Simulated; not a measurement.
**Notes on a calculation: AcN in the rocksalt structure**

Computed with an electronic-structure code (plane waves, PAW, 600 eV cutoff): PBEsol, scalar-relativistic, no spin polarisation, Γ-centred 10×10×10 mesh, 0.05 eV Gaussian smearing; PAW files: the program's generated set soft_2.

The start was a prototype's sites filled with these elements, not a measured cell.

Starting cell:

```
Ac N
1.0
     0.00000    2.80781    2.80781
     2.80781    0.00000    2.80781
     2.80781    2.80781    0.00000
Ac N
1 1
Direct
  0.50000 0.50000 0.50000
  0.00000 0.00000 0.00000
```

The first steps of the search for zero pressure:

```csv
run,level,k-mesh,kind,V (Å³/atom),P (GPa),gap on the mesh (eV)
1,PBEsol,10×10×10,fixed cell,22.14,-7.2,0.09
2,PBEsol,10×10×10,fixed cell,21.07,-2.8,metal
```

(1) At which volume does PBEsol reach zero pressure?

Answer:

(1) About 20.5 Å³/atom, about 7 % under the start.

The steps that followed:

```csv
run,level,k-mesh,kind,V (Å³/atom),P (GPa),E − E(final) (meV/atom),gap on the mesh (eV)
3,PBEsol,10×10×10,fixed cell,20.52,0.1,0.0,metal
```

The cell is relaxed to zero pressure at this level.

The final structure (symmetry read at 0.01 Å). Symmetry: Fm-3m, No. 225, cubic system. The conventional cell has a = 5.476 Å, b = 5.476 Å, c = 5.476 Å, α = 90.00°, β = 90.00°, γ = 90.00°. Ac (site symmetry m-3m) has 6 N at 2.74 Å as nearest neighbours. N (site symmetry m-3m) is surrounded by 6 Ac at 2.74 Å. (Shells end 15 % past the nearest neighbour.)

| atom | site | symmetry | x | y | z |
| --- | --- | --- | --- | --- | --- |
| Ac | 4b | m-3m | 0.5000 | 0.0000 | 0.0000 |
| N | 4a | m-3m | 0.0000 | 0.0000 | 0.0000 |

At the final geometry the gap, band path included, is zero (metallic). Against the elements' standard states, run alike and uncorrected, the formation energy is -1.13 eV/atom. 

**What lies behind the numbers.**

Formal charges Ac³⁺, N³⁻ balance and leave closed shells on every ion, yet the run finds no gap: the anions' valence bands overlap the cations' empty bands by 0.2 eV on the mesh. Semilocal functionals make gaps too small, by up to about 1 eV in such compounds, so the real crystal may have a narrow gap or be a semimetal.

No spin–orbit coupling, a notable omission for heavy elements. A displaced or strained copy of the relaxed cell lay 1.0 meV/atom lower, so on this mesh the structure isn't a minimum; in a metal a finer mesh can change so small a difference.

Time and hardware: 5 timed runs behind this (PBEsol single point; inputs of 2 atoms) took 1.3 to 4.5 s of wall time each (median 1.5 s), on 4 threads (processor not recorded). The program was a development build.
